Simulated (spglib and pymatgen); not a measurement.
```cif
data_As4La4
_chemical_formula_sum 'La4 As4'
_space_group_name_H-M_alt 'Fm-3m'
_space_group_IT_number 225
_space_group_name_Hall '-F 4 2 3'
_cell_length_a 6.19817
_cell_length_b 6.19817
_cell_length_c 6.19817
_cell_angle_alpha 90.000
_cell_angle_beta 90.000
_cell_angle_gamma 90.000
loop_
_atom_site_label
_atom_site_type_symbol
_atom_site_symmetry_multiplicity
_atom_site_Wyckoff_symbol
_atom_site_fract_x
_atom_site_fract_y
_atom_site_fract_z
_atom_site_occupancy
La1 La 4 a 0.00000 0.00000 0.00000 1
As1 As 4 b 0.50000 0.50000 0.50000 1
```

Decompose the zone-centre vibrations into irreducible representations and say which are IR or Raman active.

Point group m-3m, 2 atoms in the primitive cell, 6 modes. Γ = 2T1u. Acoustic: T1u. IR active: T1u. Raman active: none. Silent: none. (Labels as in phonopy's character tables, standard setting.)

Structure: Materials Project mp-708, relaxed with DFT. Worked out with spglib and pymatgen to 0.01 Å.
